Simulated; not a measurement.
A run. Input:

Input:
```yaml
crystal:
  lattice:
    - [3.2092998578, 0.0, 0.0]
    - [-1.6046499289, 2.7793352052, 0.0]
    - [0.0, 0.0, 5.2106]
  atoms:
    - { symbol: Mg, position: [0.3333333333, 0.6666666667, 0.25] }
    - { symbol: Mg, position: [0.6666666667, 0.3333333333, 0.75] }
kpoints:
  mp_grid: { grid: [12, 12, 7] }
basis: { xc_grid: 2 }
hamiltonian:
  xc: lda
  pseudopotentials: { paw: { folder: ./paw }, kind: paw }
scf:
  occupations: { method: gaussian, width: 0.1 }
relax:
  f_tol: 0.02
  max_steps: 150
  cell: {}
output: { eigenvalues: true }
```

Output (shortened):

```
Pseudopotential: Mg, paw, valence charge 10
Functional definition: SPW92
Crystal: 2 atoms, lattice volume = 46.477 Å³
Basis set: ecut = 420 eV, 941 PW (Γ), exchange–correlation on 48×48×72 points (8 copies of the dense FFT grid, shifted against one another)
Bands: 14, of which v1, the nominal top of the filled ones, is band 10 counted from 1 (9 counted from 0)
Symmetry: 24 space group operations
Space group: P63/mmc (ITA 194), of the structure as read, at distance tolerance 3.6e-5 Å
k-points: 76 of 1008
SCF iter   1: F=—  HF=-3803.229013 eV  |F-HF|=—  |Δ(HF+E_count)|=         —  Δρ=1.42e-2  dr2=1.10e-1  ethr=3.10e-3  ⟨swp⟩=5.2  Hψ=5597  notcnv=0
preconditioner: auto → none
SCF iter   2: F=—  HF=-3803.201555 eV  |F-HF|=—  |Δ(HF+E_count)|=   2.75e-2  Δρ=9.07e-3  dr2=5.15e-2  ethr=5.51e-4  ⟨swp⟩=2.0  Hψ=1924  notcnv=0  defer=1
SCF iter   3: F=—  HF=-3803.182314 eV  |F-HF|=—  |Δ(HF+E_count)|=   1.92e-2  Δρ=8.98e-4  dr2=5.04e-4  ethr=2.58e-4  ⟨swp⟩=3.0  Hψ=1877  notcnv=0  defer=1
SCF iter   4: F=—  HF=-3803.182293 eV  |F-HF|=—  |Δ(HF+E_count)|=   2.14e-5  Δρ=1.18e-4  dr2=1.65e-6  ethr=2.52e-6  ⟨swp⟩=3.0  Hψ=1848  notcnv=0  defer=1
SCF iter   5: F=—  HF=-3803.182300 eV  |F-HF|=—  |Δ(HF+E_count)|=   7.28e-6  Δρ=3.10e-6  dr2=2.68e-9  ethr=5.00e-10  ⟨swp⟩=7.0  Hψ=5343  notcnv=0
SCF iter   6: F=-3803.182300 eV  HF=-3803.182300 eV  |F-HF|=2.73e-12  |Δ(HF+E_count)|=   5.71e-9  Δρ=8.69e-8  dr2=2.15e-12  ethr=1.34e-11  ⟨swp⟩=1.1  Hψ=3245  notcnv=0
SCF 1 converged in 6 iterations: F = -3803.182300 eV  dr2 = 2.15e-12
relax step   1: F+E_penalty+E_count = -3803.18230023 eV  Δ(F+E_penalty+E_count) = +0.000e0 eV  max|allowed force component| = 3.932e-17 eV/Å  Δτ_max = 0.0000 Å  P = -2.524 GPa  Ω = 46.477 Å³  (6 SCF iters, dr2 threshold 1.00e-7 eV, accepted)
Crystal: 2 atoms, lattice volume = 43.867 Å³
Basis set: ecut = 420 eV, 845 PW (Γ), exchange–correlation on 48×48×72 points (8 copies of the dense FFT grid, shifted against one another)
iter 1 solved again at ethr=1.17e-6 eV; its pass at ethr=3.10e-3 eV (dr2=2.34e-4 eV) is discarded
SCF iter   1: F=—  HF=-3803.210354 eV  |F-HF|=—  |Δ(HF+E_count)|=         —  Δρ=7.80e-4  dr2=2.36e-4  ethr=1.17e-6  ⟨swp⟩=2.6  Hψ=8500  notcnv=0
preconditioner: auto → none
SCF iter   2: F=—  HF=-3803.210136 eV  |F-HF|=—  |Δ(HF+E_count)|=   2.19e-4  Δρ=3.49e-4  dr2=4.72e-5  ethr=1.17e-6  ⟨swp⟩=1.0  Hψ=1064  notcnv=0
SCF iter   3: F=—  HF=-3803.210068 eV  |F-HF|=—  |Δ(HF+E_count)|=   6.80e-5  Δρ=2.07e-5  dr2=8.93e-8  ethr=1.00e-9  ⟨swp⟩=5.5  Hψ=5841  notcnv=0
SCF iter   4: F=-3803.210067 eV  HF=-3803.210067 eV  |F-HF|=6.95e-10  |Δ(HF+E_count)|=   8.65e-8  Δρ=1.37e-6  dr2=5.21e-10  ethr=4.47e-10  ⟨swp⟩=2.1  Hψ=3798  notcnv=0
SCF 2 converged in 4 iterations: F = -3803.210067 eV  dr2 = 5.21e-10
relax step   2: F+E_penalty+E_count = -3803.21006746 eV  Δ(F+E_penalty+E_count) = -2.777e-2 eV  max|allowed force component| = 2.313e-17 eV/Å  Δτ_max = 0.0000 Å  P = -0.610 GPa  Ω = 43.867 Å³  energy of the carried Pulay correction = +1.023e-4 eV  (4 SCF …
Crystal: 2 atoms, lattice volume = 43.074 Å³
iter 1 solved again at ethr=1.71e-7 eV; its pass at ethr=3.10e-3 eV (dr2=3.42e-5 eV) is discarded
SCF iter   1: F=—  HF=-3803.211698 eV  |F-HF|=—  |Δ(HF+E_count)|=         —  Δρ=2.84e-4  dr2=3.10e-5  ethr=1.71e-7  ⟨swp⟩=2.9  Hψ=8312  notcnv=0
preconditioner: auto → none
SCF iter   2: F=—  HF=-3803.211672 eV  |F-HF|=—  |Δ(HF+E_count)|=   2.60e-5  Δρ=1.28e-4  dr2=6.16e-6  ethr=1.55e-7  ⟨swp⟩=1.0  Hψ=1064  notcnv=0
SCF iter   3: F=-3803.211664 eV  HF=-3803.211664 eV  |F-HF|=7.84e-9  |Δ(HF+E_count)|=   7.69e-6  Δρ=5.86e-6  dr2=6.70e-9  ethr=1.00e-9  ⟨swp⟩=4.5  Hψ=5432  notcnv=0
SCF 3 converged in 3 iterations: F = -3803.211664 eV  dr2 = 6.70e-9
relax step   3: F+E_penalty+E_count = -3803.21166412 eV  Δ(F+E_penalty+E_count) = -1.597e-3 eV  max|allowed force component| = 7.864e-17 eV/Å  Δτ_max = 0.0000 Å  P = +0.109 GPa  Ω = 43.074 Å³  energy of the carried Pulay correction = +1.351e-4 eV  (3 SCF …
Crystal: 2 atoms, lattice volume = 43.192 Å³
iter 1 solved again at ethr=2.35e-9 eV; its pass at ethr=3.10e-3 eV (dr2=4.70e-7 eV) is discarded
SCF iter   1: F=—  HF=-3803.211703 eV  |F-HF|=—  |Δ(HF+E_count)|=         —  Δρ=3.74e-5  dr2=5.95e-7  ethr=2.35e-9  ⟨swp⟩=3.0  Hψ=8151  notcnv=0
preconditioner: auto → none
SCF iter   2: F=—  HF=-3803.211703 eV  |F-HF|=—  |Δ(HF+E_count)|=   5.11e-7  Δρ=1.73e-5  dr2=1.24e-7  ethr=2.35e-9  ⟨swp⟩=1.0  Hψ=1064  notcnv=0
SCF iter   3: F=-3803.211702 eV  HF=-3803.211702 eV  |F-HF|=4.73e-11  |Δ(HF+E_count)|=   1.53e-7  Δρ=3.66e-7  dr2=3.45e-11  ethr=2.60e-10  ⟨swp⟩=4.3  Hψ=3455  notcnv=0
SCF 4 converged in 3 iterations: F = -3803.211702 eV  dr2 = 3.45e-11
relax step   4: F+E_penalty+E_count = -3803.21170246 eV  Δ(F+E_penalty+E_count) = -3.834e-5 eV  max|allowed force component| = 1.318e-16 eV/Å  Δτ_max = 0.0000 Å  P = -0.002 GPa  Ω = 43.192 Å³  energy of the carried Pulay correction = +1.302e-4 eV  (3 SCF …
Crystal: 2 atoms, lattice volume = 43.192 Å³
iter 1 solved again at ethr=1.55e-8 eV; its pass at ethr=3.10e-3 eV (dr2=3.10e-6 eV) is discarded
SCF iter   1: F=—  HF=-3803.211586 eV  |F-HF|=—  |Δ(HF+E_count)|=         —  Δρ=2.17e-5  dr2=3.37e-8  ethr=1.55e-8  ⟨swp⟩=3.6  Hψ=8992  notcnv=0
preconditioner: auto → none
SCF iter   2: F=—  HF=-3803.211584 eV  |F-HF|=—  |Δ(HF+E_count)|=   1.35e-6  Δρ=8.75e-6  dr2=4.62e-9  ethr=1.68e-10  ⟨swp⟩=2.0  Hψ=1718  notcnv=0
SCF iter   3: F=—  HF=-3803.211584 eV  |F-HF|=—  |Δ(HF+E_count)|=   7.26e-9  Δρ=2.00e-6  dr2=2.34e-10  ethr=2.31e-11  ⟨swp⟩=2.5  Hψ=1888  notcnv=0
SCF iter   4: F=-3803.211584 eV  HF=-3803.211584 eV  |F-HF|=4.55e-13  |Δ(HF+E_count)|=  6.31e-10  Δρ=5.90e-8  dr2=5.94e-13  ethr=1.00e-12  ⟨swp⟩=6.4  Hψ=4849  notcnv=0
SCF 5 converged in 4 iterations: F = -3803.211584 eV  dr2 = 5.94e-13
relax step   5: F+E_penalty+E_count = -3803.21158438 eV  Δ(F+E_penalty+E_count) = +1.181e-4 eV  max|allowed force component| = 1.434e-16 eV/Å  Δτ_max = 0.0000 Å  P = -0.002 GPa  Ω = 43.192 Å³  stress off target by 5.36e-3 GPa  SCF on the basis re-selected at …
basis re-selected at this cell: Δ(F+E_penalty+E_count) = +1.181e-4 eV, ΔP =  0.000 GPa vs the last step
the relaxation is at rest under the 24 symmetry operations that the run kept from its start: a minimum is not shown …
SCF converged after 4 iterations
Stability not checked: this state was not tested for a lower state beside it, because too few of the mixer's solves of this state at the end of the SCF gave a …
Free energy (F): -3803.211584 eV
Harris-Foulkes:  -3803.211584 eV  (|F-HF|=4.55e-13)
Internal energy: -3803.208388 eV  (E = F + TS)
E sigma→0 (E₀):  -3803.209986 eV
Entropy (-TS):   -0.003196 eV (-1.598 meV/atom)
Fermi energy:    5.847968 eV
--- Per-component energies (eV) ---
  E_band       = -706.027167
  E_kinetic    = 139.862358
  E_local      = -3378.789119  (includes V_loc(G=0)·N_el)
  E_nonlocal   = 392.043590
  E_hartree    = 1148.660758
  E_xc         = -52.025588
  E_vxc        = -67.585231  (∫ρ·V_xc dr)
  E_paw        = -559.950697  (= ΣΔE_a)
  E_vpaw       = -88.880030  (= ΣTr[D̂ρ^β])
  E_aug_tail   = -0.000266  (compensation charges beyond the density's cutoff)
  E_ewald      = -1493.310384
  E_core_change = 0.300959  (= ΣΔE_core)
  E_smearing   = -0.003196  (= −TS)
  E_closure    = 0.000000  (closes the sum)
  Σ components = -3803.211584   (vs F -3803.211584, Δ=0.00e0)
  [band-id]    e_kinetic+e_local+e_nonlocal+2·e_hartree+e_vxc+e_vpaw+e_augmentation_tail = -706.027181   (vs E_band -706.027167, Δ=-1.36e-5)
--- Forces (eV/Å), atoms counted from 1 ---
  atom   1  Mg     0.00000000     0.00000000     0.00000000
  atom   2  Mg     0.00000000     0.00000000     0.00000000
  max |Σ_I F_I| component: 8.33e-17 eV/Å
--- Stress (GPa, compression-positive) ---
       -0.000066       0.000000       0.000000
        0.000000      -0.000066       0.000000
        0.000000       0.000000      -0.005359
  P = ⅓ Tr σ = -0.0018 GPa (-0.018 kbar)
--- Band table (eV; the first three rows and the last of 76) ---
  k-point 0: bands = ["-69.3328", "-69.3281", "-36.7830", "-36.7445", "-36.7445", "-36.7389", "-36.7376", "-36.7376", "-1.2577", "4.2721", "4.8121", "16.9821", "16.9821", "17.1085"]
  k-point 1: bands = ["-69.3325", "-69.3284", "-36.7808", "-36.7442", "-36.7442", "-36.7411", "-36.7380", "-36.7380", "-1.1356", "3.0161", "6.2745", "17.0759", "17.0759", "17.1735"]
  k-point 2: bands = ["-69.3319", "-69.3290", "-36.7747", "-36.7472", "-36.7432", "-36.7432", "-36.7389", "-36.7389", "-0.7705", "1.7375", "8.1720", "14.9203", "17.3412", "17.3412"]
  k-point 75: bands = ["-69.3277", "-69.3277", "-36.7718", "-36.7718", "-36.7628", "-36.7598", "-36.7465", "-36.7465", "6.0050", "6.0050", "6.2221", "7.0030", "7.6300", "7.6300"]
--- Relaxed structure (4 steps of the walk, 4 accepted, 1 SCFs on fresh bases) ---
  F+E_penalty+E_count = -3803.21158438 eV   max|allowed force component| = 1.434e-16 eV/Å   (the final SCF, on the basis selected at the relaxed cell)
  cell:  # Å, volume = 43.1916 Å³
    - [3.1493493615198225, 0.0, 0.0]
    - [-1.5746746807599112, 2.727416552468469, 0.0]
    - [0.0, 0.0, 5.028361394611422]
  atoms:
    - { symbol: Mg, position: [0.33333333333333337, 0.6666666666666667, 0.25] }
    - { symbol: Mg, position: [0.6666666666666666, 0.33333333333333337, 0.75] }
```

Cost: around 10 core-seconds (rough) on shared cores.

Space group P6_3/mmc (hcp (Mg type)). The LDA relaxation kept the symmetry of its start. The stronger shrinkage along c than along a shouldn't be read as a result of LDA: the axial ratio of hcp Mg is sensitive to k-mesh and smearing, and only one mesh (12×12×7) and one width (0.1 eV) were run.

Potentials: the earlier of the program's two PAW sets. The files were generated under PBE; for other functionals the program regenerates the frozen cores, and for LDA and PBEsol the local potential too.

The program is a plane-wave DFT code.
